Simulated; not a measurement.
An input:

Input:
```yaml
crystal:
  lattice:
    - [4.5715879544, 0.0, 0.0]
    - [0.0, 5.1600367956, 0.0]
    - [0.0, 0.0, 8.0171642088]
  atoms:
    - { symbol: Sn, position: [0.2918054329, 0.012623749, 0.6213709482] }
    - { symbol: Sn, position: [0.2081945671, 0.987376251, 0.1213709482] }
    - { symbol: Sn, position: [0.7918054329, 0.487376251, 0.3786290518] }
    - { symbol: Sn, position: [0.7081945671, 0.512623749, 0.8786290518] }
    - { symbol: F, position: [0.0764933465, 0.7907212215, 0.8071949056] }
    - { symbol: F, position: [0.4235066535, 0.2092787785, 0.3071949056] }
    - { symbol: F, position: [0.5764933465, 0.7092787785, 0.1928050944] }
    - { symbol: F, position: [0.9235066535, 0.2907212215, 0.6928050944] }
    - { symbol: F, position: [0.5433891198, 0.1080654928, 0.9594950845] }
    - { symbol: F, position: [0.9566108802, 0.8919345072, 0.4594950845] }
    - { symbol: F, position: [0.0433891198, 0.3919345072, 0.0405049155] }
    - { symbol: F, position: [0.4566108802, 0.6080654928, 0.5405049155] }
kpoints:
  mp_grid: { grid: [6, 6, 4] }
basis: { xc_grid: 2 }
hamiltonian:
  xc: lda
  pseudopotentials: { kind: paw }
scf:
  occupations: { method: gaussian, width: 0.01 }
relax:
  f_tol: 0.002
  max_steps: 60
  cell: { stress_tol: 0.015 }
output: { eigenvalues: true }
```

**Question.** How many symmetry operations and irreducible k-points will the run report?

**Answer.** 4 operations, 48 of 144 k-points.

**Question.** With a cutoff of 420 eV, how many plane waves at Γ?

**Answer.** 3689.

It took around 10 core-minutes (rough) on shared server cores.

Space group P2_12_12_1. The workflow started from a Materials Project entry (that database holds measured and hypothetical structures alike); the Crystallography Open Database files this formula in space group No. 19, but the cells were not matched. Whether it is the stable phase at ambient conditions was not checked. The cell was relaxed with LDA under the symmetry of its start; whether a distortion lowers the energy is not shown. Scalar-relativistic: spin–orbit coupling is off unless named, which matters more the heavier the elements.

Potentials: the later of the program's two PAW sets.

The program is a plane-wave DFT code.
